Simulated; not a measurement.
## Pa3Fe (antiAuCu3 structure)

The computed numbers are results of PBEsol, scalar-relativistic (collinear spin) in a plane-wave PAW code at 420 eV, Γ-centred 8×8×8 mesh, 0.05 eV Gaussian smearing; PAW files: the program's generated set soft_2.

```
Pa Fe
1.0
     4.36599    0.00000    0.00000
     0.00000    4.36599    0.00000
     0.00000    0.00000    4.36599
Pa Fe
3 1
Direct
  0.00000 0.50000 0.50000
  0.50000 0.50000 0.00000
  0.50000 0.00000 0.50000
  0.00000 0.00000 0.00000
```

The cell came from substitution into a structure type; no database entry of this phase was matched, which doesn't show that none exists.

Magnetic state: ferromagnetic, site spin moments Pa 0.09; Fe 2.22 μB.

The cell above was scaled in volume, its shape and atoms being fixed by the lattice's symmetry. Energies are counted from the cell above.

Cell and atoms are those of this level's equilibrium.

| V (Å³/atom) | ΔE (meV/atom) | P (GPa) | largest moment (μB) |
| --- | --- | --- | --- |
| 19.97 | 11.4 | 4.5 | 2.03 |
| 20.39 | 2.8 | 2.2 | 2.13 |
| 20.81 | 0.0 | 0.0 | 2.22 |
| 21.22 | 2.6 | -1.9 | 2.30 |
| 21.64 | 10.1 | -3.6 | 2.40 |

**Question.** What do the points give for the equilibrium volume, the bulk modulus and its pressure derivative (third-order Birch–Murnaghan)?

**Answer.** V0 = 20.80 Å³/atom, B0 = 103 GPa, B0′ isn't fixed: the energies give 3.9, and a fit of the pressures differs by over 0.35.

B0·V0 = 103.2 GPa × 20.80 Å³ = 13.39 eV/atom sets the scale: near the minimum ΔE ≈ ½ B0 V0 x², with x = V/V0 − 1, and a pressure of 1.0 GPa squeezes the volume by about 1 %. At the ends of the curve: x = −4.0 % predicts 10.7 meV/atom and the run gives 11.4; x = +4.0 % predicts 10.8 meV/atom and the run gives 10.1. The curve is steeper than the parabola on the compressed side and flatter on the expanded side: the bulk modulus rises with pressure.

The moment grows with the volume: wider spacing narrows the bands, and exchange then polarises them more fully.

The moments change along the equation of state, so B0 holds a magnetic softening and is less sure. For elements this heavy, spin–orbit coupling would shift levels and gaps; it isn't included here. The run wasn't fully tested for a lower electronic state. Site moments are of spin, integrated over atomic spheres. No antiparallel order was tried. The run is a metal.

Cost: 5 of the runs behind this (PBEsol single point; inputs of 4 atoms) took 16 to 32 s of wall time each (median 16 s), on 4 threads (processor not recorded). The program was a development build.
